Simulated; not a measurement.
BaGaBO₃F₂:
```yaml
crystal:
  lattice:
    - [4.89415, 0.00000, 0.00000]
    - [-2.44707, 4.23846, 0.00000]
    - [0.00000, 0.00000, 9.57661]
  atoms:
    - { symbol: Ba, position: [0.00000, 0.00000, 0.00000] }
    - { symbol: Ba, position: [0.00000, 0.00000, 0.50000] }
    - { symbol: Ga, position: [0.33333, 0.66667, 0.25000] }
    - { symbol: Ga, position: [0.66667, 0.33333, 0.75000] }
    - { symbol: B, position: [0.66667, 0.33333, 0.25000] }
    - { symbol: B, position: [0.33333, 0.66667, 0.75000] }
    - { symbol: O, position: [0.93486, 0.62468, 0.25000] }
    - { symbol: O, position: [0.06514, 0.37532, 0.75000] }
    - { symbol: O, position: [0.31017, 0.93486, 0.75000] }
    - { symbol: O, position: [0.68983, 0.06514, 0.25000] }
    - { symbol: O, position: [0.37532, 0.31017, 0.25000] }
    - { symbol: O, position: [0.62468, 0.68983, 0.75000] }
    - { symbol: F, position: [0.33333, 0.66667, 0.45432] }
    - { symbol: F, position: [0.66667, 0.33333, 0.54568] }
    - { symbol: F, position: [0.66667, 0.33333, 0.95432] }
    - { symbol: F, position: [0.33333, 0.66667, 0.04568] }
```

Relaxed with r²SCAN.

Q: Give charges and volumes of the independent atoms from Bader basins, plane-wave PAW r²SCAN.

A: 

```
atom  Bader charge (e)  Bader volume (Å³)
----  ----------------  -----------------
Ba1              +1.72               22.7
Ga3              +2.03                7.5
B5               +2.42                1.4
O7               -1.51               13.7
F13              -0.82               13.3
```

Space group P6_3/m. The first step of the workflow began from a Materials Project structure, measured or hypothetical; the Crystallography Open Database files this formula in space group No. 176, but the cells were not matched. Its standing as an ambient phase is unchecked. Symmetry was held in the r²SCAN relaxation; its stability against distortions is not shown here. Scalar-relativistic: spin–orbit coupling is off unless named, which matters more the heavier the elements.

Potentials: the later of the program's two PAW sets.
